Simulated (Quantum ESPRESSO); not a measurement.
Field gradients of NaAsF6 from PBE PAW (JTH datasets; density from pw.x of a modified build of Quantum ESPRESSO, gradients reconstructed from it by a script), 30 Ha, k-mesh 5×5×5 through Γ:

```yaml
crystal:
  lattice:
    - [0.00000, 4.00297, 3.94322]
    - [4.00297, 0.00000, 3.94322]
    - [4.00297, 4.00297, 0.00000]
  atoms:
    - { symbol: Na, position: [0.50000, 0.50000, 0.50000] }
    - { symbol: As, position: [0.00000, 0.00000, 0.00000] }
    - { symbol: F, position: [0.77796, 0.77796, 0.22204] }
    - { symbol: F, position: [0.22204, 0.22204, 0.77796] }
    - { symbol: F, position: [0.21924, 0.78076, 0.78076] }
    - { symbol: F, position: [0.78076, 0.21924, 0.21924] }
    - { symbol: F, position: [0.78076, 0.21924, 0.78076] }
    - { symbol: F, position: [0.21924, 0.78076, 0.21924] }
```
The cell was made here from a computed Materials Project entry: strained by -1 % along the cube axis and by +0.5 % across it, atoms relaxed (PBE without dispersion, pw.x of Quantum ESPRESSO, symmetry kept). The parent is NaAsF6 in Fm-3m; whether this form has been observed was not checked. Stability against distortions was not tested.

Vzz is the sum of three terms, each taken along its main axis: the smooth valence density, the ions (nucleus and frozen core) with the augmentation charges of all other spheres, and the all-electron minus smooth density in the atom's own sphere. The split hangs on the datasets.  Cores are frozen. Against all-electron runs on small test molecules, this scheme's |Vzz| missed by −6 to +4 % (−29 % in KF) on F. Na had no test against all-electron runs.

```json
[
 {"site": "Na (atom 1)", "smooth valence density": "-0.032", "ions and other spheres": "0.031", "own sphere": "[?]", "Vzz (a.u.)": "[?]"},
 {"site": "F1 (atoms 3, 4)", "smooth valence density": "-0.215", "ions and other spheres": "0.588", "own sphere": "[?]", "Vzz (a.u.)": "[?]"},
 {"site": "F2 (atoms 5, 6, 7, 8)", "smooth valence density": "-0.202", "ions and other spheres": "0.577", "own sphere": "[?]", "Vzz (a.u.)": "[?]"}
]
```

### Question
Fill in the missing entries.

### Answer

- Na (atom 1), own sphere: -0.029
- Na (atom 1), Vzz (a.u.): -0.030
- F1 (atoms 3, 4), own sphere: 1.752
- F1 (atoms 3, 4), Vzz (a.u.): 2.126
- F2 (atoms 5, 6, 7, 8), own sphere: 1.769
- F2 (atoms 5, 6, 7, 8), Vzz (a.u.): 2.145
